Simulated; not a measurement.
A starting guess for SiC:

```xyz
4
Lattice="3.4360 0.0000 0.0000 -1.7180 2.9757 0.0000 0.0000 0.0000 4.7890" Properties=species:S:1:pos:R:3 pbc="T T T"
Si     0.0000     0.0000     0.0000
Si     0.0000     0.0000     2.3945
C      0.0000     1.9838     1.1972
C      1.7180     0.9919     3.5917
```

**Question.** What pressure does PBE (plane waves, PAW) find here?

**Answer.** -32.7 GPa.

**Question.** Cell and atoms are relaxed under the start's symmetry. What changes?

**Answer.** The volume shrinks by 30.8 % and the energy changes by -840 meV/atom; space group P6_3/mmc. Structure at the end of this first relaxation, on a coarse k-mesh:
```xyz
4
Lattice="2.8699 0.0000 0.0000 -1.4349 2.4854 0.0000 0.0000 0.0000 4.7493" Properties=species:S:1:pos:R:3 pbc="T T T"
Si     0.0000     0.0000     0.0000
Si     0.0000     0.0000     2.3746
C      0.0000     1.6569     1.1873
C      1.4349     0.8285     3.5619
```

The cell is a constructed one: a structure type filled with these elements; neither database checked (COD, Materials Project) lists it. It is not the phase usual at ambient conditions (space group No. 186, 216). Symmetry was held in the PBE relaxation; whether a distortion lowers the energy is not shown.

Potentials: the later of the program's two PAW sets.
